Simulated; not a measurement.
# Stress against strain in Ta

```xyz
1
Lattice="-1.6513 1.6513 1.6513 1.6513 -1.6513 1.6513 1.6513 1.6513 -1.6513" Properties=species:S:1:pos:R:3 pbc="T T T"
Ta    0.0000    0.0000    0.0000
```

The geometry is COD entry 1541266, unchecked; take it as a test cell.

No spin–orbit coupling, which matters for the heavy atoms here.

All numbers below come from an electronic-structure code, DFT, PBEsol, all-electron LAPW, scalar-relativistic.

Sampling and basis: a Γ-centred 17×17×17 k mesh, Fermi–Dirac smearing of 0.08 eV, basis error target 0.5 meV/atom, no spin polarisation.

The strain is applied along the Cartesian axes of the cell as listed (the other components stay zero). Fractional coordinates are held (clamped ions).

σ is the change of stress from the unstrained cell, whose pressure is -3.87 GPa (positive in compression); in σ tension is positive, so slopes are stress–strain coefficients at that pressure. In a metal the k mesh adds noise.

Only quantities that a quadratic follows smoothly over the whole series are listed; rougher ones are left out.

```csv
εxx = εyy,σzz (GPa),σxx (GPa)
-0.0300,-10.59,-14.65
-0.0200,-6.79,-9.30
0.0000,0.00,0.00
0.0100,3.03,3.99
0.0200,5.84,7.58
0.0300,8.44,10.82
```

(1) Fit the series and read off the stiffness at zero strain.

(2) One run, at εxx = εyy = -0.0100, is withheld. Predict its row.

Results:

(1) Least-squares fits y = p0 + p1 x + p2 x² to the rows give σzz (GPa): p1 = 317, p2 = -1200; σxx (GPa): p1 = 424, p2 = -2100. So 2 C12 = 317 GPa and C11 + C12 = 424 GPa.

(2) The fits give -3.29, -4.46; the run gave -3.27, -4.42.

Cost: 7 timed runs behind this took 21 to 63 s of wall time each (median 57 s), on one thread of various Arm Neoverse and Intel Xeon processors. Launch command: `dft run input.yaml --threads 1 --pin off --max-ram 3072MiB --backend cpu --events-out ev --progress --plain --runs-dir out`. The hosts were shared with other jobs. The program was a development build.
